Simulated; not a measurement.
The relaxed structure here is a generated cell of SiRu: the first start was made by placing the elements on the sites of a structure type, and the end was not matched to a known phase here, so it may be hypothetical.

One stationary structure of SiRu. Space group P4₂/mmc (No. 131). Calculation: PBEsol (plane waves to 420 eV, PAW, scalar-relativistic).

```cif
data_Ru2Si2
_chemical_formula_sum 'Si2 Ru2'
_space_group_name_H-M_alt 'P 1'
_space_group_IT_number 1
_cell_length_a 3.39466
_cell_length_b 3.39466
_cell_length_c 6.05078
_cell_angle_alpha 90.000
_cell_angle_beta 90.000
_cell_angle_gamma 90.000
loop_
_space_group_symop_operation_xyz
  'x, y, z'
loop_
_atom_site_label
_atom_site_type_symbol
_atom_site_fract_x
_atom_site_fract_y
_atom_site_fract_z
_atom_site_occupancy
Si1 Si 0.00000 0.50000 0.00000 1
Si2 Si 0.50000 0.00000 0.50000 1
Ru1 Ru 0.00000 0.00000 0.25000 1
Ru2 Ru 0.00000 0.00000 0.75000 1
```

* **Volume per atom**: 17.43 Å³
* **Band gap**: no gap (metallic)
* **Density of states at the Fermi level**: about 0.57 states/eV/atom (0.05 eV Fermi–Dirac broadening, 14×14×8 k-mesh)
* **Shortest distances**: Ru–Si 2.27 Å; Ru–Ru 3.03 Å; Si–Si 3.39 Å
* **k-mesh**: 14×14×8

Band energies at high-symmetry points (eV from the Fermi level; labels of this space group; no spin-orbit coupling), from −5 eV up to 0.9 eV:

```tsv
point	energies
Γ	-3.99 -3.80 -3.79 -3.79 -2.84 -1.23 -1.23 -0.80 -0.43
X	-4.53 -4.41 -3.91 -3.51 -2.89 -2.03 -2.02 -1.22 -1.14 -0.05 0.13 0.21
M	-4.84 -2.71 -2.57 -2.57 -1.68 -1.55 -1.55 -0.41 -0.21 0.41 0.67
Z	-4.39 -4.39 -3.31 -3.31 -3.04 -3.04 -2.28 -2.28 -0.62 -0.62
R	-4.91 -4.45 -3.86 -3.10 -2.79 -2.77 -1.90 -1.79 -1.50 -0.56 -0.01 0.11
A	-4.09 -4.09 -4.00 -4.00 -3.26 -3.26 -0.45 -0.45 -0.16 -0.16 0.88 0.88
```

No spin polarisation in the result.

The run could not lose the symmetry of its start, so the end can be a saddle point.

All atoms sit on sites fixed by symmetry, so only the cell could relax.
